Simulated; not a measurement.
## Two-dimensional TaGe2P4, first-principles data

TaGe2P4:
```
CELL_PARAMETERS angstrom
      3.62131     0.00000     0.00000
     -1.81066     3.13615     0.00000
      0.00000     0.00000    46.00000
ATOMIC_POSITIONS crystal
  P  0.33333 0.66667 0.39510
  Ge 0.66667 0.33333 0.41816
  P  0.66667 0.33333 0.46895
  Ta 0.00000 0.00000 0.50000
  P  0.66667 0.33333 0.53105
  Ge 0.66667 0.33333 0.58184
  P  0.33333 0.66667 0.60490
```
The layer is periodic in x and y and isolated along z.

Method: the unnamed program at the PBE level (PAW). Lattice and atoms are relaxed at this level; other levels are named.

### Structure

* **In-plane lattice**: a = 3.621 Å
* **Distance between the outermost nuclei**: 9.65 Å

### Electronic structure

- Electronic character: metallic
- Work function: 5.32 eV
- Gap with spin–orbit coupling: none

### Phonons

Highest zone-centre frequency: 430 cm⁻¹
Dynamical stability at Γ: no clearly imaginary mode

Space group P-6m2 (MA2Z4 (prismatic core, outer Z over the empty site)-type). The layer was typed in or built on a layer type; whether it exists free-standing was not checked. The cell was relaxed with PBE under the symmetry of its start. The workflow began spin-polarised and lost its moments. The cell computed holds one Ta atom, so no antiferromagnetic order was within reach. As this level gives no gap, phonon frequencies hold no LO–TO term and depend on the k-mesh and smearing (Fermi–Dirac, 0.1 eV here). Spin–orbit coupling is left out wherever it is not named.

Potentials: the later of the program's two PAW sets.
